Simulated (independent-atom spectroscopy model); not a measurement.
X-ray reflectivity of GaAs / SrTiO₃

Simulated: specular X-ray reflectivity by Parratt recursion with Névot-Croce roughness and Henke factors; no beam divergence or background; θ is the grazing angle of incidence, not 2θ. Photon energy 6930.3 eV; layers from the top.

| layer | density (g/cm³) | thickness (nm) | roughness of its top (nm) |
| --- | --- | --- | --- |
| GaAs | 4.79 | 13.4 | 0.21 |
| SrTiO₃ | 5.12 | substrate | 0.76 |

```
θ (°)  log₁₀ R
  0.1    -0.01
 0.15    -0.02
  0.2    -0.02
 0.25    -0.04
  0.3    -0.06
 0.35    -0.18
  0.4    -1.27
 0.45    -1.35
  0.5    -1.49
 0.55    -1.72
  0.6    -2.02
 0.65    -2.30
  0.7    -2.45
 0.75    -2.50
  0.8    -2.54
 0.85    -2.63
  0.9    -2.78
 0.95    -2.96
    1    -3.12
 1.05    -3.21
  1.1    -3.24
 1.15    -3.26
  1.2    -3.32
 1.25    -3.41
  1.3    -3.53
 1.35    -3.65
  1.4    -3.74
 1.45    -3.77
  1.5    -3.79
 1.55    -3.83
  1.6    -3.89
 1.65    -3.98
  1.7    -4.07
 1.75    -4.14
  1.8    -4.19
 1.85    -4.22
  1.9    -4.25
 1.95    -4.29
    2    -4.35
 2.05    -4.42
```

The reflectivity stays below one half from 0.4° on. Away from its ends the grid shows no minima deeper than 0.02 in log₁₀ R, and log₁₀ R is -4.4 at 2.05°.
